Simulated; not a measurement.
Start of a relaxation of Mo₂Ru:

```yaml
crystal:
  lattice:
    - [2.88859, 0.00000, 0.00000]
    - [-1.44430, 2.50160, 0.00000]
    - [0.00000, 0.00000, 13.65908]
  atoms:
    - { symbol: Mo, position: [0.33333, 0.66667, 0.91667] }
    - { symbol: Mo, position: [0.33333, 0.66667, 0.58333] }
    - { symbol: Mo, position: [0.66667, 0.33333, 0.08333] }
    - { symbol: Mo, position: [0.66667, 0.33333, 0.41667] }
    - { symbol: Ru, position: [0.33333, 0.66667, 0.25000] }
    - { symbol: Ru, position: [0.66667, 0.33333, 0.75000] }
```

The calculation used DFT PBE, scalar-relativistic, plane waves, PAW. Cutoff 420 eV, Gaussian smearing, Γ-centred meshes. Cell and atoms relax first on a coarse mesh and then on a finer one. In between, the cell is made exact in the group found at 0.06 Å. In metals the finer mesh still leaves noise of several meV/atom or more. The steps can't lower the symmetry of their start. No spin polarisation in the relaxation; trial moments died out in a coarse test.

A guess keeps its type if space group and coordination stay and the shape of the cell changes little (axis ratios within about 15 %, angles within 6°); the volume may change.

Problem. Does this structure survive the relaxation?

Solution. It keeps its type. The symmetry stays P6_3/mmc (No. 194). The volume per atom shrinks by 7.5 %, from 16.5 to 15.2 Å³. The shortest distance goes from 2.82 Å (Mo–Ru and Mo–Mo) to 2.73 Å (Mo–Ru). The ratio c/a of the conventional cell changes by a factor of 1.05. Counting neighbours within 15 % of an atom's shortest distance, the start has Mo 12, Ru 12 and the end Mo 12, Ru 12.

Formation energies are uncorrected and refer to the elements' standard structures at the same level.

Problem. At what energy does it end?

Solution. +0.18 eV/atom. A positive value: parting into the elements would lower its energy.

The last run used an 18×18×4 mesh (in the run's order of axes) for its 6-atom cell and Gaussian smearing of 0.10 eV. Symmetry constrained the relaxation, so the result can be a saddle point.

Wall times with 6 atoms in the input, where recorded: PBE single point (2 runs), 3.8 to 17 s each; PBE cell relaxation (2 runs), 26 s to 2.3 min each. They ran on one thread of Arm Neoverse V1. Launch command: `dft run input.yaml --threads 1 --pin off --max-ram 2560MiB --backend cpu --events-out ev --progress --plain --runs-dir out`. The times give a sense of scale, and aren't a controlled comparison. The hosts were shared with other jobs. The program was a development build.
